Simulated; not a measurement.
Nb2OSeTe:
```xyz
5
Lattice="4.1245 0.0000 0.0000 0.0000 4.1245 0.0000 0.0000 0.0000 34.0000" Properties=species:S:1:pos:R:3 pbc="T T F"
O      0.0000     0.0000    16.5752
Nb     2.0623     0.0000    16.8943
Nb     0.0000     2.0623    16.8943
Te     2.0623     2.0623    18.9297
Se     2.0623     2.0623    15.0703
```
Free-standing layer in the xy plane with vacuum along z and no interaction between images.

Relaxed with PBE.

### Question
All from PBE in a plane-wave PAW code, unless another level is named. Give the electronic character.

### Answer
metallic.

### Question
What about the gap with spin–orbit coupling?

### Answer
none.

### Question
And the work function?

### Answer
4.10 from the upper, 4.78 eV from the lower vacuum level.

Space group P4mm (V2Se2O-type). The layer was typed in or built on a layer type; whether it exists free-standing was not checked. Symmetry was held in the PBE relaxation; its stability against distortions is not shown here. The workflow began spin-polarised and lost its moments. Spin–orbit coupling is left out wherever it is not named.

Potentials: the later of the program's two PAW sets.
